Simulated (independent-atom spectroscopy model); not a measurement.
## X-ray reflectivity of Ni / Si

Calculated: specular X-ray reflectivity by Parratt recursion with Névot-Croce roughness and Henke factors; no beam divergence or background; θ is the grazing angle of incidence, not 2θ. Photon energy 6930.3 eV; layers from the top.

| layer | density (g/cm³) | thickness (nm) | roughness of its top (nm) |
| --- | --- | --- | --- |
| Ni | 7.78 | 2.75 | 0.89 |
| Si | 2.33 | substrate | 0.36 |

| θ (°) | log₁₀ R |
| --- | --- |
| 0.1 | -0.01 |
| 0.15 | -0.01 |
| 0.2 | -0.02 |
| 0.25 | -0.05 |
| 0.3 | -0.45 |
| 0.35 | -0.68 |
| 0.4 | -0.86 |
| 0.45 | -1.01 |
| 0.5 | -1.15 |
| 0.55 | -1.28 |
| 0.6 | -1.40 |
| 0.65 | -1.52 |
| 0.7 | -1.64 |
| 0.75 | -1.76 |
| 0.8 | -1.87 |
| 0.85 | -1.99 |
| 0.9 | -2.11 |
| 0.95 | -2.23 |
| 1 | -2.35 |
| 1.05 | -2.47 |
| 1.1 | -2.60 |
| 1.15 | -2.73 |
| 1.2 | -2.86 |
| 1.25 | -3.00 |
| 1.3 | -3.14 |
| 1.35 | -3.29 |
| 1.4 | -3.44 |
| 1.45 | -3.59 |
| 1.5 | -3.74 |
| 1.55 | -3.90 |
| 1.6 | -4.04 |
| 1.65 | -4.18 |
| 1.7 | -4.31 |
| 1.75 | -4.42 |
| 1.8 | -4.50 |
| 1.85 | -4.56 |
| 1.9 | -4.61 |
| 1.95 | -4.64 |
| 2 | -4.67 |
| 2.05 | -4.69 |
| 2.1 | -4.72 |
| 2.15 | -4.75 |
| 2.2 | -4.78 |
| 2.25 | -4.81 |
| 2.3 | -4.85 |
| 2.35 | -4.89 |
| 2.4 | -4.93 |
| 2.45 | -4.98 |
| 2.5 | -5.03 |
| 2.55 | -5.08 |
| 2.6 | -5.14 |
| 2.65 | -5.19 |
| 2.7 | -5.25 |
| 2.75 | -5.31 |
| 2.8 | -5.37 |
| 2.85 | -5.42 |
| 2.9 | -5.48 |
| 2.95 | -5.54 |
| 3 | -5.60 |
| 3.05 | -5.66 |

The reflectivity stays below one half from 0.3° on. Away from its ends the grid shows no minima deeper than 0.02 in log₁₀ R, and log₁₀ R is -5.7 at 3.05°.
